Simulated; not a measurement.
Data:

MgSe:
```xyz
2
Lattice="0.0000 2.7248 2.7248 2.7248 0.0000 2.7248 2.7248 2.7248 0.0000" Properties=species:S:1:pos:R:3 pbc="T T T"
Mg     2.7248     2.7248     2.7248
Se     0.0000     0.0000     0.0000
```

This is the PBEsol-relaxed structure.

**Question.** All from PBEsol in a plane-wave PAW code, unless another level is named. Give the electron effective mass.

**Answer.** 0.23, 0.23, 0.49 mₑ (principal values).

**Question.** And the smallest direct gap on the standard path?

**Answer.** 2.50 eV.

**Question.** And the hole effective mass, band 3 of 3 at the edge?

**Answer.** 0.16 along [100], 0.13 along [110], 0.13 along [111] (mₑ).

**Question.** Give the weight of the conduction-edge state by species (Voronoi cells).

**Answer.** Mg 73 %, Se 27 %.

**Question.** Predict the conduction-band minimum.

**Answer.** at X (3 equivalent valleys).

**Question.** Predict the valence-band maximum.

**Answer.** at Γ.

Space group Fm-3m (rock salt). Symmetry was held in the PBEsol relaxation. The volume moved by -30 % from the start of the relaxation. Spin–orbit coupling is left out wherever it is not named.

Potentials: the later of the program's two PAW sets.
